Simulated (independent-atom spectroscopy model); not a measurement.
# Angle-resolved photoemission from 0.56 nm MgF₂ on GaN

Simulated: angle-resolved photoelectron peak ratio of a uniform film on a substrate, with effective attenuation lengths from TPP-2M inelastic mean free paths (nominal band gaps) corrected for elastic scattering by the single-scattering albedo, Dirac-Hartree-Slater cross sections, magic-angle geometry in the dipole approximation. Angles are from the surface normal. Film MgF₂ (3.07 g/cm³) on GaN (6.15 g/cm³), photon energy 1486.7 eV, peaks Mg 1s (film) and Ga 2p3/2 (substrate).

Attenuation lengths: 0.679 nm for the film peak in the film, 1.13 nm for the substrate peak in the film and 0.707 nm in the substrate.

The ratio is R = R∞·[1 − exp(−d/(L_f cos θ))]/exp(−d/(L_s cos θ)), with L_f and L_s the first two lengths and R∞ = 0.3462 the ratio of the bulk signals, which holds the third.

| emission angle (°) | film/substrate ratio |
| --- | --- |
| 0 | 0.320 |
| 10 | 0.325 |
| 20 | 0.343 |
| 30 | 0.377 |
| 40 | 0.436 |
| 45 | 0.481 |
| 50 | 0.542 |
| 55 | 0.628 |
